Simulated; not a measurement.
hypothetical SnSe$_{2}$ (2H-MoS2 type, space group P6_3/mmc)

```xyz
6
Lattice="3.8259 0.0000 0.0000 -1.9130 3.3133 0.0000 0.0000 0.0000 11.4308" Properties=species:S:1:pos:R:3 pbc="T T T"
Sn     0.0000     2.2089     2.8577
Sn     1.9130     1.1044     8.5731
Se     0.0000     2.2089     6.8426
Se     1.9130     1.1044     1.1272
Se     1.9130     1.1044     4.5882
Se     0.0000     2.2089    10.3036
```

The slice is a (0001) plane (indices of the conventional cell) through the point (0.667, 0.333, 0.401) (fractional), spanned by u = [110] and v = [1 -1 0] in vectors of this cell: u (3.83 Å) and v (6.63 Å, at 90° to u). It covers one period; positions are fractions (u, v).

All values below come from PBEsol (plane waves to 420 eV, PAW, scalar-relativistic). k mesh 14×14×4. Inside the PAW spheres the values are not all-electron values, and peaks at nuclei hang on which shells count as valence. SnSe2 was placed on the 2H-MoS2 prototype; in this space group it isn't among the measured cells at hand, so it is a hypothetical phase, unless it forms under other conditions; the measured ambient cells at hand have space group No. 164. SnSe2 was relaxed with its symmetry unable to fall.

**Question.** Predict the map of the electron localisation function (ELF) on the slice.

**Answer.** 
```
|xxxx@@@@##..  ..##@@@@xx|
|@@@@@@%%++..  ..++%%@@@@|
|@@@@%%**::      ::**%%@@|
|##**==..          ..==**|
|::..      ..::..      ..|
|      ..==**##**==..    |
|    ::**%%@@@@@@%%**::  |
|  ..++%%@@@@@@@@@@%%++..|
|  ::##@@@@xxxxxx@@@@##::|
|  ::##@@@@xxxxxx@@@@##::|
|  ..##@@@@xxxxxx@@@@##..|
|  ..++%%@@@@@@@@@@%%++..|
|    ::**%%@@@@@@%%**::  |
|      ..==**##**==..    |
|::..      ..::..      ..|
|##**==..          ..==**|
|@@@@%%**::      ::**%%@@|
|@@@@@@%%++..  ..++%%@@@@|
|xxxx@@@@##::  ::##@@@@xx|
|xxxx@@@@##::  ::##@@@@xx|
```
Scale: ten equal steps from 0.03 (start of ' ') to 0.80 (end of '@'), in the order ' .:-=+*#%@'. Values: electron localisation function (ELF). The map has 12 points along u (two characters each, u = 0 at the left) and 20 along v (v = 0 in the bottom row). Points within 0.5 Å of a nucleus are blanked (x), as the pseudised field means little there.
